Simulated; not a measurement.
Data:

Starting cell, Al₂Cu (Al2Cu type, space group I4/mcm):

```
Al2Cu
1.0
   -3.02971     3.02971     2.43697
    3.02971    -3.02971     2.43697
    3.02971     3.02971    -2.43697
Al Cu
4 2
Direct
  0.65828   0.15828   0.81655
  0.84172   0.65828   0.50000
  0.15828   0.34172   0.50000
  0.34172   0.84172   0.18345
  0.25000   0.25000   0.00000
  0.75000   0.75000   0.00000
```

Scan: atom 1 (Al, nearest neighbour Cu at 2.587 Å; its periodic images, 4.9 Å or more away, move with it) is displaced towards the nearest neighbour, direction (-0.371, 0.800, -0.471) in Cartesian axes, by s. The other atoms stay.

These are PBE (plane waves to 420 eV, PAW, scalar-relativistic) values and carry that method's errors. k mesh 10×10×10 (Γ-centred), Fermi-Dirac smearing 0.05 eV. E stands for the smeared free energy. With partly filled bands, energies and forces of such displacements shift with the k mesh and the smearing. Al2Cu is run without spin polarisation. Al2Cu was relaxed with its symmetry unable to fall. The PAW data are the program's earlier set. ΔE is measured from the undisplaced structure.

The scan covers s from -0.260 to 0.260 Å in 11 points.

Task: Is this a single well or a double well?

Result: A single well with its minimum at or next to zero displacement.

Task: Is the energy the same for displacements of ±0.260 Å, and if not, which side lies higher?

Result: Not even: the positive side lies higher at ±0.260 Å. With its periodic images moving along, the atom's site symmetry in this cell is mm2.

Task: What is the force constant k = d²E/ds² of this move at s = 0?

Result: 5.40 eV/Å².

(A displaced cell: forces are minus the slopes of the energy, force constants its curvatures, and phonons follow from these.)
